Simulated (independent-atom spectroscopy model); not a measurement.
**Simulated characterisation of YB₂Pd₂C**

Density 7.205 g/cm³ (from a DFT-relaxed cell); formula mass 335 g/mol; mass fractions Y 26.5 %, B 6.4 %, Pd 63.5 %, C 3.6 %.

**Electron mean free paths.** Calculated: TPP-2M for λ, Dirac partial waves of free atoms for elastic scattering, and the effective attenuation length L = λ(1 − 0.738 ω), ω being the single-scattering albedo. The TPP-2M gap parameter is set to 0, which shortens the paths if the solid is an insulator. Both formulas are extrapolated above 2 keV.

TPP-2M valence count per formula unit: 33; free-electron plasmon energy 24.3 eV.

| energy (eV) | inelastic λ (nm) | elastic (nm) | transport (nm) | albedo | attenuation length (nm) |
| --- | --- | --- | --- | --- | --- |
| 167 | 0.564 | 0.307 | 1.02 | 0.357 | 0.415 |
| 200 | 0.614 | 0.348 | 1.15 | 0.348 | 0.456 |
| 300 | 0.768 | 0.448 | 1.50 | 0.338 | 0.577 |
| 500 | 1.07 | 0.604 | 2.32 | 0.315 | 0.820 |
| 2690 | 3.80 | 1.61 | 17.9 | 0.175 | 3.31 |
| 3000 | 4.15 | 1.72 | 20.8 | 0.166 | 3.64 |
| 5000 | 6.31 | 2.38 | 43.7 | 0.126 | 5.72 |
| 8000 | 9.34 | 3.25 | 89.2 | 0.095 | 8.68 |

**Photoelectron survey.** Simulated without chemical shifts from Dirac-Slater cross sections, dipole angular factors and TPP-2M paths; analyser transmission is flat. The TPP-2M gap parameter is set to 0, which shortens the paths if the solid is an insulator. At this photon energy non-dipole terms are ignored and TPP-2M is extrapolated. Listed are full shells bound by more than 14 eV, with kinetic energy above 150 eV and area above 1 % of the strongest (a doublet is listed only if both partners pass the cuts on binding and kinetic energy, and then whole if its stronger partner passes 1 %); Auger lines and the 2s levels of N, O and F are left out, and shallow levels are bands in real solids.

Conditions: photon energy 5414.7 eV, 45° between source and analyser.

| binding energy (eV) | assignment | relative intensity |
| --- | --- | --- |
| 50.9 | Pd 4p3/2 | 4.5 |
| 55.7 | Pd 4p1/2 | 2.5 |
| 87.1 | Pd 4s | 3.3 |
| 155.8 | Y 3d5/2 | 1.4 |
| 157.7 | Y 3d3/2 | 0.98 |
| 298.8 | Y 3p3/2 | 6.8 |
| 310.6 | Y 3p1/2 | 3.7 |
| 335.2 | Pd 3d5/2 | 9.2 |
| 340.5 | Pd 3d3/2 | 6.5 |
| 392.0 | Y 3s | 5.1 |
| 532.3 | Pd 3p3/2 | 26.4 |
| 559.9 | Pd 3p1/2 | 14.7 |
| 671.6 | Pd 3s | 15.7 |
| 2080.0 | Y 2p3/2 | 34.6 |
| 2156.0 | Y 2p1/2 | 18.8 |
| 2373.0 | Y 2s | 19.0 |
| 3173.0 | Pd 2p3/2 | 100.0 |
| 3330.0 | Pd 2p1/2 | 52.9 |
| 3604.0 | Pd 2s | 35.3 |
